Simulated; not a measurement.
LuAlN₂:
```
CELL_PARAMETERS angstrom
      3.39801     0.00000     0.00000
     -1.69901     2.94276     0.00000
      0.00000     0.00000     5.34423
ATOMIC_POSITIONS crystal
  Lu 0.33333 0.66667 0.99434
  N  0.33333 0.66667 0.41375
  Al 0.66667 0.33333 0.50641
  N  0.66667 0.33333 0.85550
```

Relaxed with PBEsol (plane waves, PAW). Indices refer to the conventional cell of P3m1, a = b = 3.3980 Å, c = 5.3442 Å, α = β = 90.00°, γ = 120.00°.

Simulate the powder diffraction pattern (Cu Kα, λ = 1.54184 Å; lines above 1 %) up to 2θ = 90°.

Simulated powder pattern, Cu Kα, λ = 1.54184 Å (kinematic, ideal powder, no thermal factors, no anomalous dispersion; the 30 strongest lines at most, above 1 %, up to 2θ = 90°):

| 2θ (°) | d (Å) | I/Imax (%) | hkl |
|---|---|---|---|
| 16.59 | 5.344 | 65 | (0001) |
| 30.37 | 2.943 | 70 | (1 0 -1 0) |
| 33.54 | 2.672 | 26 | (0002) |
| 34.80 | 2.578 | 100 | (1 0 -1 1)+(0 1 -1 1) |
| 45.87 | 1.978 | 46 | (1 0 -1 2)+(0 1 -1 2) |
| 51.29 | 1.781 | 3.7 | (0003) |
| 53.97 | 1.699 | 24 | (1 1 -2 0) |
| 56.87 | 1.619 | 18 | (1 1 -2 1) |
| 60.78 | 1.524 | 26 | (1 0 -1 3)+(0 1 -1 3) |
| 63.19 | 1.471 | 8.8 | (2 0 -2 0) |
| 65.05 | 1.434 | 23 | (1 1 -2 2) |
| 65.84 | 1.419 | 17 | (0 2 -2 1)+(2 0 -2 1) |
| 70.48 | 1.336 | 2.6 | (0004) |
| 73.47 | 1.289 | 11 | (0 2 -2 2)+(2 0 -2 2) |
| 77.66 | 1.229 | 6.9 | (1 1 -2 3) |
| 78.65 | 1.217 | 8.9 | (0 1 -1 4)+(1 0 -1 4) |
| 85.62 | 1.134 | 10 | (0 2 -2 3)+(2 0 -2 3) |
| 87.75 | 1.112 | 7.4 | (2 1 -3 0) |

The start of the workflow was typed in or built on a structure type; neither database checked (COD, Materials Project) lists it. Its standing as an ambient phase is unchecked. The PBEsol relaxation kept the symmetry of its start; whether a distortion lowers the energy is not shown. Spin–orbit coupling is left out wherever it is not named.

Potentials: the earlier of the program's two PAW sets. The files were generated under PBE; for other functionals the program regenerates the frozen cores, and for LDA and PBEsol the local potential too.
